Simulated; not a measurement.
ZnO:
Space group Fm-3m (No. 225); a = b = c = 4.2650 Å, α = β = γ = 90.00°

```
atom  site  symmetry       x       y       z
----  ----  --------  ------  ------  ------
Zn      4b      m-3m  0.5000  0.5000  0.5000
O       4a      m-3m  0.0000  0.0000  0.0000
```
(The calculation used a cell of 2 atoms; values per cell refer to that cell.)

Relaxed with PBEsol.

Question: Decompose the optical modes at the zone centre into irreducible representations, and say which are infrared and Raman allowed.

Answer: Point group m-3m: Γ_opt = T1u. Infrared: T1u. Raman: none.

Question: Assign frequencies (DFPT, plane-wave PAW PBEsol; without the LO–TO term).

Answer: T1u 234 cm⁻¹.

This is a known high-pressure phase of the composition, computed here at zero pressure and temperature. Symmetry was held in the PBEsol relaxation; phonons on a q-mesh show no instability.

Potentials: the earlier of the program's two PAW sets. The files were generated under PBE; for other functionals the program regenerates the frozen cores, and for LDA and PBEsol the local potential too.
